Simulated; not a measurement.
Is this Zr₂ZnAs₂ stable against decomposition?

Level of theory: DFT PBE, scalar-relativistic, plane waves, PAW. All cells share a 420 eV cutoff and Γ-centred k meshes spaced about 0.3 Å⁻¹ or finer (0.25 for metals, 2π included). No spin polarisation.

Energies over the elements count from the elements' standard structures at the same level, with no fitted energy shifts.

Temperature and zero-point effects are left out. The reference form of As is held partly by dispersion forces, which this level lacks.

The competitors are the elements and 14 reference phases of this chemical system (from databases or known types, among them Zn3As2, ZnAs, ZnAs2, Zr2Zn, Zr3As, Zr3As2, Zr3Zn, Zr5Zn39), relaxed at the same level; some compounds that the part of the Crystallography Open Database at hand lists (ZrZn22) aren't among them, so the margin is a lower bound.

The candidate was reached from: K2ZnS2 type (Ibam).

```cif
data_structure
_symmetry_space_group_name_H-M 'Ibam'
_symmetry_Int_Tables_number 72
_cell_length_a 7.7430
_cell_length_b 10.3095
_cell_length_c 5.3441
_cell_angle_alpha 90.000
_cell_angle_beta 90.000
_cell_angle_gamma 90.000
_cell_volume 426.60
loop_
_atom_site_label
_atom_site_type_symbol
_atom_site_symmetry_multiplicity
_atom_site_Wyckoff_symbol
_atom_site_fract_x
_atom_site_fract_y
_atom_site_fract_z
_atom_site_occupancy
Zr1 Zr 8 j 0.66970 0.87695 0.00000 1
Zn1 Zn 4 a 0.00000 0.00000 0.75000 1
As1 As 8 j 0.67726 0.14024 0.00000 1
```

Question: Where does it stand against these competitors?

Answer: Not stable. Its formation energy is -0.662 eV/atom. The lowest competing mixture at this composition is this:

| phase | space group | source | share of atoms | ΔE_f (eV/atom) |
| --- | --- | --- | --- | --- |
| Zn | - | element | 0.2000 | -0.0039 |
| ZrAs | P6_3/mmc (No. 194) | Materials Project | 0.8000 | -1.167 |

The lowest database cell of Zn (-0.0039) lies slightly below the reference, hence the non-zero entry.

The mixture lies at -0.934 eV/atom, and the candidate lies at least 0.27 eV/atom above it. A phase this far over the hull is unlikely to be made.
